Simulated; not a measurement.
YAs4Si2:
```
CELL_PARAMETERS angstrom
      3.82002     0.00000     0.00000
     -1.91001     3.30823     0.00000
      0.00000     0.00000    47.00000
ATOMIC_POSITIONS crystal
  As 0.33333 0.66667 0.39054
  Si 0.66667 0.33333 0.41298
  As 0.66667 0.33333 0.46241
  Y  0.00000 0.00000 0.50000
  As 0.33333 0.66667 0.53759
  Si 0.33333 0.66667 0.58702
  As 0.66667 0.33333 0.60946
```
The layer is periodic in x and y and isolated along z.

Relaxed with PBE. Special points in fractions of this cell's reciprocal vectors: Γ (0.000, 0.000, 0.000); M (0.500, 0.000, 0.000); K (0.333, 0.333, 0.000).

Q: List the band energies nearest the Fermi level at these points for PBE in a plane-wave PAW code.

A: In eV from the Fermi level; about four levels below and three above (degenerate sets whole), none deeper than 8.9 eV; points with the same levels are listed once.

| k | below | above |
|---|---|---|
| Γ | -1.16 -1.16 -1.14 -0.48 -0.48 | 0.81 1.13 1.13 1.13 |
| M | -2.65 -1.73 -0.93 -0.77 | 0.24 0.56 1.25 |
| K | -2.31 -1.28 -1.21 -1.21 | 2.04 2.04 2.89 |

Space group P-3m1 (MA2Z4 (octahedral core, outer Z over the far inner Z)-type). The layer was typed in or built on a layer type; whether it exists free-standing was not checked. The PBE relaxation kept the symmetry of its start; whether a distortion lowers the energy is not shown. The workflow began spin-polarised and lost its moments. The levels are those of the non-magnetic state. Spin–orbit coupling is left out wherever it is not named.

Potentials: the later of the program's two PAW sets.
